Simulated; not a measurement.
Zr2Cu:
```cif
data_Cu2Zr4
_chemical_formula_sum 'Cu2 Zr4'
_space_group_name_H-M_alt 'I4/mmm'
_space_group_IT_number 139
_space_group_name_Hall '-I 4 2'
_cell_length_a 3.23103
_cell_length_b 3.23103
_cell_length_c 11.20300
_cell_angle_alpha 90.000
_cell_angle_beta 90.000
_cell_angle_gamma 90.000
loop_
_atom_site_label
_atom_site_type_symbol
_atom_site_symmetry_multiplicity
_atom_site_Wyckoff_symbol
_atom_site_fract_x
_atom_site_fract_y
_atom_site_fract_z
_atom_site_occupancy
Cu1 Cu 2 a 0.00000 0.00000 0.00000 1
Zr1 Zr 4 e 0.00000 0.00000 0.34582 1
```
(The calculation used a cell of 3 atoms; values per cell refer to that cell.)

Relaxed at zero pressure with the unnamed program at the PBE level (PAW).

### Question
The volume is raised by 6 % and shape and atoms relax at that volume. What pressure results, and how do the axes share the change?

### Answer
-5.7 GPa; a 1.9 %, b 1.9 %, c 2.0 %; the energy rises by 22 meV/atom.

### Question
Give the new structure.

### Answer

Space group I4/mmm (No. 139); a = b = 3.2933 Å, c = 11.4300 Å, α = β = γ = 90.00°

```json
[
 {"atom": "Cu", "site": "2a", "symmetry": "4/mmm", "x": "0.0000", "y": "0.0000", "z": "0.0000"},
 {"atom": "Zr", "site": "4e", "symmetry": "4mm", "x": "0.0000", "y": "0.0000", "z": "0.3453"}
]
```

The phase is kept; no other phase was compared at this pressure.

The workflow started from an entry of the Crystallography Open Database (COD), which files this formula under 2 space groups. Its standing as an ambient phase is unchecked. The PBE relaxation kept the symmetry of its start; whether a distortion lowers the energy is not shown. The run is not spin-polarised. Axis ratios of metals converge slowly with the k-mesh, so a and c are less sure than the volume.

Potentials: the later of the program's two PAW sets.
